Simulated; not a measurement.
**Calculated ⁸⁵Rb NMR of the central transition for Rb2TaF7**

Cell: a Materials Project structure (computed, not necessarily an observed phase), atoms as given.

```
CELL_PARAMETERS angstrom
5.82374 0.00000 0.00000
0.00000 5.88897 0.00000
0.00000 0.00000 10.46524
ATOMIC_POSITIONS crystal
Rb 0.00000 0.50000 0.36239
Rb 0.50000 0.00000 0.63761
Rb 0.00000 0.00000 0.99440
Rb 0.50000 0.50000 0.00560
Ta 0.00000 0.50000 0.75614
Ta 0.50000 0.00000 0.24386
F 0.75596 0.28399 0.79817
F 0.74404 0.21601 0.20183
F 0.25596 0.78399 0.20183
F 0.24404 0.71601 0.79817
F 0.24404 0.28399 0.79817
F 0.74404 0.78399 0.20183
F 0.25596 0.21601 0.20183
F 0.75596 0.71601 0.79817
F 0.00000 0.50000 0.94921
F 0.50000 0.00000 0.05079
F 0.00000 0.29690 0.60753
F 0.00000 0.70310 0.60753
F 0.50000 0.20310 0.39247
F 0.50000 0.79690 0.39247
```

Sites (sets of like atoms) are named by element and the number of their first atom in this list.

Computed with an electronic-structure code: DFT, PBE, plane waves and PAW, scalar-relativistic, 420 eV cutoff, Γ-centred 4×4×2 k-points, Fermi–Dirac smearing 0.02 eV.

⁸⁵Rb has I = 5/2 and Q = 276.0 mb (Pyykkö 2018); at 23.5 T its Larmor frequency is ν₀ = 96.9 MHz. Only the quadrupole interaction is simulated: positions count from each site's isotropic chemical shift, and shift anisotropy, dipolar and J coupling are left out, though they dominate static lines narrower than about 10 kHz.

The Rb sites: Rb1 (atoms 1, 2; 6 F at 2.80–2.83 Å); Rb3 (atoms 3, 4; 12 F at 2.92–3.01 Å).

Fitted components of the simulated spectrum:

```
component  |C_Q| (MHz)     η
        A         2.77  0.74
        B         25.4  0.05
```

(1) Which site most likely gives which component?

Answers

(1) By the calculation, A is Rb3, B is Rb1. Like point charges on the first shell alone (each adding as 1/d³) would give the same order.

Without spin–orbit coupling (the program notes it for Rb) the gradients can shift by some per cent, and by up to a factor of two, as the program warns.

The run behind this (20 atoms in its input) took 32 s on one thread of Intel Xeon Platinum 8559C (Emerald Rapids). Launch command: `dft run input.yaml --threads 1 --pin off --max-ram 2560MiB --backend cpu --events-out ev --progress --plain --runs-dir out`. The host was shared, and the program was a development build.
